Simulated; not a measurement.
## TiNi, a known structure type with other elements, at an estimated volume

```
Ni Ti
1.0
     2.94920    0.00000    0.00000
     0.00000    2.94920    0.00000
     0.00000    0.00000    2.94920
Ni Ti
1 1
Direct
  0.00000 0.00000 0.00000
  0.50000 0.50000 0.50000
```

Level: r2SCAN, no spin polarisation; 500 eV; 9×9×9 Γ-centred mesh; methfessel-paxton occupations (width 0.0537 eV); the program, fixed geometry.

(1) What happens at the Fermi level?

(2) What does the stress say?

(3) What is the formation energy?

(4) Which element gives electrons and which takes them?

Origin: a known structure type with other elements, at an estimated volume, so it need not be a known compound. Caveats: no spin polarisation, so a magnetic state may lie lower.

Answers

(1) It is a metal, with about 2.6 states/eV a cell as the mean within 0.25 eV of the Fermi level, mostly Ti d (61 %) and Ni d (28 %).

(2) The pressure is 7.2 GPa (compression positive), so with the atoms held at these fractions the cell would first expand.

(3) -0.32 eV an atom against the elements' usual phases (free molecules for gases, crystals otherwise, with no correction for O₂ or N₂), so it is bound against them; other compounds may still compete. Relaxing would lower it.

(4) Bader charges in e: Ti +1.32, Ni -1.32. In the mean Ti gives up most and Ni takes most.

Run time: the run behind this (2 atoms in its input) needed 8.5 s of wall time on one thread (processor not recorded). The program was a development build.
